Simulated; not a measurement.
**SnBi2O: balancing the decomposition**

Level of theory: DFT PBE, scalar-relativistic, plane waves, PAW. Settings: cutoff 420 eV, Γ-centred meshes spaced at most about 0.3 Å⁻¹, and about 0.25 Å⁻¹ or finer for metals (2π included), Gaussian smearing. No spin polarisation.

Formation energies are uncorrected and refer to the elements' standard structures at the same level (O₂ as a molecule). The references include grey tin.

All energies are static (0 K, no zero-point motion). No dispersion correction is applied, so the spacing and binding between layers, chains or molecules are poorly described (SnO P4/nmm). These runs have no spin–orbit coupling, which can matter for Bi.

A trial structure of SnBi2O (reached from: TmAgTe2 type (P-3m1); relaxed: space group P-3m1 (No. 164), a = 3.470 Å, c = 8.954 Å) has a formation energy of -0.181 eV/atom. At its composition the lowest mixture among the elements and 14 reference phases computed alike (others may be missing) consists of these:

| phase | source | ΔE_f (eV/atom) |
| --- | --- | --- |
| Bi (solid) | element | 0.000 |
| SnO (P4/nmm) | COD | -1.261 |

Problem. Write the balanced decomposition and find its energy per atom, per formula unit and per mole of formula units.

Solution. Balancing Sn, Bi and O gives SnBi2O → 2 Bi + SnO. The left side holds 4 atoms, and the products take 2/4 (Bi) and 2/4 (SnO) of them. The mixture therefore lies at 2/4 × (0.000) + 2/4 × (-1.261) = -0.631 eV/atom. The reaction energy is -0.631 − (-0.181) = -0.450 eV/atom. Times 4 atoms that is -1.800 eV per SnBi2O, and times 96.485 it is -174 kJ per mole of SnBi2O. Decomposition is downhill, so the trial structure is unstable against this mixture.
